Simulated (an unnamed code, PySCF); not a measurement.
## H3Ga (SMILES [GaH3]): properties at several levels of theory

```json
[
 {"quantity": "dipole moment", "value": "0.00 D", "level": "B3LYP/def2-TZVPD, PySCF", "conditions": "[1]"},
 {"quantity": "dipole moment", "value": "0.00 D", "level": "CAM-B3LYP/def2-TZVPD, PySCF", "conditions": "[1]"},
 {"quantity": "dipole moment", "value": "0.00 D", "level": "PBE/def2-TZVPD, PySCF", "conditions": "[1]"},
 {"quantity": "dipole moment", "value": "0.00 D", "level": "PBE0/def2-TZVPD, PySCF", "conditions": "[2]"},
 {"quantity": "dipole moment", "value": "0.00 D", "level": "ωB97X/def2-TZVPD, PySCF", "conditions": "[2]"},
 {"quantity": "highest occupied level", "value": "-8.41 eV", "level": "B3LYP/def2-TZVPD, PySCF", "conditions": "[1]"},
 {"quantity": "highest occupied level", "value": "-10.00 eV", "level": "CAM-B3LYP/def2-TZVPD, PySCF", "conditions": "[1]"},
 {"quantity": "highest occupied level", "value": "-7.34 eV", "level": "PBE/def2-TZVPD, PySCF", "conditions": "[1]"},
 {"quantity": "highest occupied level", "value": "-8.59 eV", "level": "PBE0/def2-TZVPD, PySCF", "conditions": "[2]"},
 {"quantity": "highest occupied level", "value": "-11.04 eV", "level": "ωB97X/def2-TZVPD, PySCF", "conditions": "[2]"},
 {"quantity": "mean static polarisability", "value": "33.5 bohr³", "level": "B3LYP/def2-TZVPD, PySCF", "conditions": "[1]"},
 {"quantity": "mean static polarisability", "value": "33.1 bohr³", "level": "CAM-B3LYP/def2-TZVPD, PySCF", "conditions": "[1]"},
 {"quantity": "mean static polarisability", "value": "34.6 bohr³", "level": "PBE/def2-TZVPD, PySCF", "conditions": "[1]"},
 {"quantity": "mean static polarisability", "value": "33.0 bohr³", "level": "PBE0/def2-TZVPD, PySCF", "conditions": "[2]"},
 {"quantity": "mean static polarisability", "value": "32.8 bohr³", "level": "ωB97X/def2-TZVPD, PySCF", "conditions": "[2]"},
 {"quantity": "orbital gap", "value": "6.28 eV", "level": "B3LYP/def2-TZVPD, PySCF", "conditions": "[1]"},
 {"quantity": "orbital gap", "value": "9.05 eV", "level": "CAM-B3LYP/def2-TZVPD, PySCF", "conditions": "[1]"},
 {"quantity": "orbital gap", "value": "4.69 eV", "level": "PBE/def2-TZVPD, PySCF", "conditions": "[1]"},
 {"quantity": "orbital gap", "value": "6.78 eV", "level": "PBE0/def2-TZVPD, PySCF", "conditions": "[2]"},
 {"quantity": "orbital gap", "value": "11.15 eV", "level": "ωB97X/def2-TZVPD, PySCF", "conditions": "[2]"},
 {"quantity": "atomisation energy", "value": "197.2 kcal/mol", "level": "CCSD(T)/CBS(cc-pVQZ,cc-pV5Z) + [CCSDT(Q) - CCSD(T)]/cc-pV5Z + [FCI - CCSDT(Q)]/cc-pVDZ, the unnamed code", "conditions": "[3]"}
]
```

[1] gas phase, geometry PBE0-D3(BJ)/def2-TZVPD. [2] gas phase, geometry r2SCAN-D4/def2-TZVPD. [3] electronic, to ground-state atoms. No spin-orbit coupling.

Each value carries the errors of the level beside it; levels differ from row to row.

The unnamed code is a quantum-chemistry and plane-wave program.
